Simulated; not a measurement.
With r²SCAN in a plane-wave PAW code, SiC in the rock salt structure (Fm-3m) relaxes to a = 4.028 Å. C has 6 nearest neighbours from 2.01 Å (octahedral). Its formation energy from the elements is 525 meV/atom, with no fitted shifts.

Electronic character: metallic (no gap).

An equation-of-state fit gives a bulk modulus of 2660 kbar. The relaxed-ion elastic constants in GPa are C11 = 439, C12 = 177, C44 = 385. The elastic constants imply a Debye temperature near 1270 K.

This is a known high-pressure phase of the composition, computed here at zero pressure and temperature. The cell was relaxed with r²SCAN under the symmetry of its start; its stability against distortions is not shown here. Its formation energy is positive at this level, so at zero pressure this phase lies above the separate elements in energy. As this level gives no gap, shear constants depend on the k-mesh and smearing (Fermi–Dirac, 0.1 eV here). The references are graphite and diamond-structure silicon, computed at the same level.

Potentials: the later of the program's two PAW sets.
